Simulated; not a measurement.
One crystal and one scan (scan of one atom of the cell) at two levels, PBE (plane waves to 420 eV, PAW, scalar-relativistic) and r2SCAN (plane waves to 500 eV, PAW, scalar-relativistic), each from its own relaxed cell and on its own mesh. The cell shown is that of PBE.

Starting cell, SnTe (rock salt):

```xyz
2
Lattice="0.0000 3.2046 3.2046 3.2046 0.0000 3.2046 3.2046 3.2046 0.0000" Properties=species:S:1:pos:R:3 pbc="T T T"
Te     0.0000     0.0000     0.0000
Sn     3.2046     3.2046     3.2046
```

In each cell atom 2 (Sn, nearest neighbour Te at 3.205 Å; its periodic images, 4.5 Å or more away, move with it) moves by s·(0.000, 0.000, 1.000) (towards the nearest neighbour), the rest being held.

Energies are smeared free energies. SnTe was relaxed with its symmetry unable to fall. Spin-orbit coupling is left out, though Te is heavy. The PAW data are the program's earlier set. Percentages come from the unrounded values. Both scans cover s from -0.320 to 0.320 Å.

Results of PBE:

| Quantity | Value |
|---|---|
| Lattice constant a (Å) | 6.409 |
| Band gap of the relaxed cell, no spin-orbit coupling (eV) | 0.05 |
| Energy at s = 0.320 Å (meV/cell) | 31.1 |
| Force along the line at s = -0.320 Å (eV/Å) | 0.428 |
| Symmetry of the curve | even: the same for both signs |

Question: What does r2SCAN give for the same quantities?

Answer: 
| quantity | r2SCAN | PBE − r2SCAN |
|---|---|---|
| Lattice constant a (Å) | 6.371 | +0.038 (+0.6 %) |
| Band gap of the relaxed cell, no spin-orbit coupling (eV) | 0.13 | -0.08 |
| Energy at s = 0.320 Å (meV/cell) | 23.3 | +7.8 (+33 %) |
| Force along the line at s = -0.320 Å (eV/Å) | 0.407 | +0.021 (+5.1 %) |

PBE gives the higher value for: lattice constant a; energy at s = 0.320 Å; force along the line at s = -0.320 Å. PBE gives the lower value for: band gap of the relaxed cell, no spin-orbit coupling. Both give the same symmetry of the curve: even: the same for both signs.

(For displaced atoms, the force is minus the slope of the energy, and its curvature is a force constant, which sets phonon frequencies.)
